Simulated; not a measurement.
BeSiAs2 as one 4-atom ordering (P-4m2) on the zincblende lattice, relaxed with r2SCAN: 6 runs, each a construction of maximally localised Wannier functions. It is tetragonal, P-4m2 (No. 115); a = 3.769 Å, c = 5.319 Å in the conventional setting, 18.89 Å³ an atom. Around Be lie 4 As at 2.25 Å; around As lie 2 Be at 2.25 Å and 2 Si at 2.37 Å; around Si lie 4 As at 2.37 Å. The calculation is spin-unpolarised, and the structure need not be a phase that has been made.

```xyz
4
Lattice="3.7690 0.0000 0.0000 0.0000 3.7690 0.0000 0.0000 0.0000 5.3189" Properties=species:S:1:pos:R:3 pbc="T T T"
Be    0.0000    0.0000    0.0000
As    0.0000    1.8845    1.2219
Si    1.8845    1.8845    2.6595
As    1.8845    0.0000    4.0971
```

Windows count from the top of the filled bands; a dash means that no such window was set (without an outer window there is no disentanglement). Rows marked drawn have settings drawn at random (some not listed).

| functional | SCF mesh | trial orbitals | functions | mesh | window (eV) | frozen (eV) | settings | Ω total (Å²) | Ω invariant (Å²) | largest spread (Å²) | least projectability | interpolation miss of the model's filled bands (eV, to the nearest computed level) |
| --- | --- | --- | --- | --- | --- | --- | --- | --- | --- | --- | --- | --- |
| PBE | 6×6×4 | As s, As p | 8 | 4×4×4 | – | – | chosen | 14.32 | 13.06 | 1.82 | 0.63 | 0.196 |
| PBE | 6×6×4 | As s, As p | 8 | 4×4×2 | – | – | chosen | 13.48 | 12.06 | 1.72 | 0.63 | 0.306 |
| PBE | 6×6×4 | As s, As p | 8 | 6×6×4 | – | – | chosen | 15.28 | 14.07 | 1.93 | 0.64 | 0.094 |
| r2SCAN | 6×6×4 | As s, As p | 8 | 4×4×4 | – | – | chosen | 13.94 | 12.69 | 1.77 | 0.66 | 0.185 |
| HSE06 | 4×4×4 | As s, As p | 8 | 4×4×4 | – | – | chosen | 13.72 | 12.52 | 1.75 | 0.66 | – |
| PBE | 6×6×4 | As s, As p | 8 | 4×4×4 | -27.8 to +6.6 | – | drawn | 11.19 | 10.06 | 1.46 | 0.82 | 0.833 |

1 of the rows take their functions from a window without a frozen part or with a poor projection: such a subspace needn't follow the bands named, so its spread can't be set beside the others.

A dash in the last column means that the miss wasn't evaluated.

For As s, As p with PBE the spread goes 13.48 Å² (4×4×2), 14.32 Å² (4×4×4), 15.28 Å² (6×6×4): finite differences on a coarse mesh understate it.

The runs are scalar-relativistic, without spin-orbit coupling.

Cost: 6 timed runs behind this (inputs of 4 atoms) needed 3.9 to 84 s of wall time each (median 5.3 s), on 4 threads of Arm Neoverse V1. Launch command: `dft run input.yaml --threads 4 --pin off --max-ram 3686MiB --backend cpu --events-out ev --progress --plain --runs-dir out`. The hosts were shared with other jobs. The program was a development build.
